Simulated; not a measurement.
ScF3 (ReO3 type, Pm-3m), a = 4.0214 Å, b = 4.0214 Å, c = 4.0214 Å, α = 90.00°, β = 90.00°, γ = 90.00°.

Relaxed with PBEsol.

Problem. Which orbitals make up the states near the band edges in DFT-PBEsol with PAW potentials?

Solution. Top 1 eV of the valence band: F 2p 98 %. Bottom 1 eV of the conduction band: Sc 3d 91 %, F 2p 7 %. Projections are on Löwdin-orthogonalised atomic valence shells; empty p or d shells of many metals are not among them.

Problem. Tabulate the density of states.

Solution. States/eV per cell of 4 atoms, in 0.25 eV bins, energy from the valence-band maximum.

```
E (eV)  total  F 2p  Sc 3d  Sc 4s
------  -----  ----  -----  -----
-3.21    0.00  0.00   0.00   0.00
-2.96    5.37  4.35   0.75   0.21
-2.71    3.33  2.75   0.46   0.06
-2.46    2.92  2.50   0.31   0.03
-2.21    4.39  3.77   0.53   0.01
-1.96    6.64  5.85   0.66   0.01
-1.71    8.27  7.54   0.54   0.01
-1.46    5.82  5.33   0.39   0.02
-1.21    4.88  4.47   0.36   0.02
-0.96    5.24  4.98   0.21   0.01
-0.71    8.70  8.50   0.14   0.01
-0.46    9.42  9.31   0.06   0.00
-0.21    5.48  5.46   0.01   0.00
0.04     1.55  1.55   0.00   0.00
0.29     0.00  0.00   0.00   0.00
0.54     0.00  0.00   0.00   0.00
0.79     0.00  0.00   0.00   0.00
1.04     0.00  0.00   0.00   0.00
1.29     0.00  0.00   0.00   0.00
1.54     0.00  0.00   0.00   0.00
1.79     0.00  0.00   0.00   0.00
2.04     0.00  0.00   0.00   0.00
2.29     0.00  0.00   0.00   0.00
2.54     0.00  0.00   0.00   0.00
2.79     0.00  0.00   0.00   0.00
3.04     0.00  0.00   0.00   0.00
3.29     0.00  0.00   0.00   0.00
3.54     0.00  0.00   0.00   0.00
3.79     0.00  0.00   0.00   0.00
4.04     0.00  0.00   0.00   0.00
4.29     0.00  0.00   0.00   0.00
4.54     0.00  0.00   0.00   0.00
4.79     0.00  0.00   0.00   0.00
5.04     0.00  0.00   0.00   0.00
5.29     0.00  0.00   0.00   0.00
5.54     0.00  0.00   0.00   0.00
5.79     0.00  0.00   0.00   0.00
6.04     0.00  0.00   0.00   0.00
6.29     1.06  0.01   1.04   0.00
6.54     2.67  0.09   2.56   0.00
6.79     3.48  0.22   3.22   0.00
7.04     5.71  0.52   5.10   0.01
7.29     5.74  0.66   4.91   0.01
7.54     3.55  0.51   2.87   0.00
7.79     1.79  0.29   1.40   0.00
8.04     1.21  0.02   0.97   0.05
8.29     1.86  0.06   1.40   0.13
8.54     2.23  0.12   1.65   0.17
8.79     1.81  0.13   1.24   0.21
9.04     1.66  0.15   1.05   0.25
9.29     1.80  0.19   1.12   0.28
9.54     1.80  0.23   1.10   0.27
9.79     1.76  0.25   1.03   0.28
10.04    1.82  0.27   1.00   0.29
10.29    1.91  0.30   0.98   0.28
10.54    2.08  0.32   0.95   0.27
10.79    0.97  0.07   0.18   0.22
11.04    0.71  0.02   0.03   0.17
```

The workflow started from a Materials Project entry (that database holds measured and hypothetical structures alike); the Crystallography Open Database files this formula in space group No. 221, but the cells were not matched. Its standing as an ambient phase is unchecked. The cell was relaxed with PBEsol under the symmetry of its start; whether a distortion lowers the energy is not shown. No spin polarisation was allowed.

Potentials: the earlier of the program's two PAW sets. The files were generated under PBE; for other functionals the program regenerates the frozen cores, and for LDA and PBEsol the local potential too.
